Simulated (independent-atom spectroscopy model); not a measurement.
## Al₅W: photoelectron survey

Material: Al₅W, density 5.851 g/cm³ (from a DFT-relaxed cell). Simulated without chemical shifts from Dirac-Slater cross sections, dipole angular factors and TPP-2M paths; analyser transmission is flat. The TPP-2M gap parameter is set to 0, which shortens the paths if the solid is an insulator. At this photon energy non-dipole terms are ignored and TPP-2M is extrapolated. Listed are full shells bound by more than 14 eV, with kinetic energy above 150 eV and area above 1 % of the strongest (a doublet is listed only if both partners pass the cuts on binding and kinetic energy, and then whole if its stronger partner passes 1 %); Auger lines and the 2s levels of N, O and F are left out, and shallow levels are bands in real solids.

Conditions: photon energy 5414.7 eV, 54.7° between source and analyser.

Peaks as binding energy (eV) (assignment, relative intensity): 31.4 (W 4f7/2, 2.7), 33.6 (W 4f5/2, 2.2), 36.8 (W 5p3/2, 4.0), 45.3 (W 5p1/2, 2.3), 72.6 (Al 2p, 1.6), 75.6 (W 5s, 2.3), 117.8 (Al 2s, 7.7), 243.5 (W 4d5/2, 22.0), 255.9 (W 4d3/2, 16.3), 423.6 (W 4p3/2, 25.4), 490.4 (W 4p1/2, 13.7), 594.1 (W 4s, 11.4), 1559.0 (Al 1s, 100.0), 1809.0 (W 3d5/2, 92.7), 1872.0 (W 3d3/2, 67.3), 2281.0 (W 3p3/2, 76.7), 2575.0 (W 3p1/2, 36.7), 2820.0 (W 3s, 24.5).

Problem. How do the shares of the listed intensity compare with the atomic fractions?

Solution. W: 78.5 % of the intensity, 16.7 % of the atoms; Al: 21.5 % of the intensity, 83.3 % of the atoms. Subshell cross sections and mean free paths differ from peak to peak.
